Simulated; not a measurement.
# Structures of LiAl$_{2}$Pd: which is lowest?

Plane-wave DFT with scalar-relativistic PAW potentials, cutoff 420 eV, Γ-centred meshes chosen by cell and gap, Gaussian smearing with energies taken to zero width. Every cell was relaxed (cell and atoms) in a run of its own, within the symmetry of its start. Functional: PBE.

Relaxed structures (starts from databases or built by putting these elements on another compound's sites):
A. P6/mmm, 4 atoms in the computed cell, a = 4.451 Å, c = 5.049 Å; sites (symmetry × multiplicity) Li 6/mmm × 1, Al -6m2 × 2, Pd 6/mmm × 1; start: built
B. P4/nmm, 8 atoms in the computed cell, a = 3.843 Å, c = 8.217 Å; sites (symmetry × multiplicity) Li -4m2 × 2, Al -4m2 × 2 + 4mm × 2, Pd 4mm × 2; start: built

Rank them by energy. Could pressure change the order?

| structure | group | E − E(lowest) (meV/atom) | V (Å³/atom) | gap on mesh (eV) |
| --- | --- | --- | --- | --- |
| B | P4/nmm | 0.0 | 15.17 | 0.00 |
| A | P6/mmm | 128 | 21.66 | 0.00 |

B is lowest, 128 meV/atom under A. The lowest is also the densest of these, so pressure wouldn't bring one of the others in at first order. Other structures may lie lower than all of these, and vibrations aren't counted.

Time and hardware: of two timed runs behind this (PBE cell relaxation; inputs of 4 to 8 atoms), the shorter needed 41 s of wall time and the longer 82 s, on one thread of Arm Neoverse V1. The hosts were shared, so the times are rough. The program was a development build.
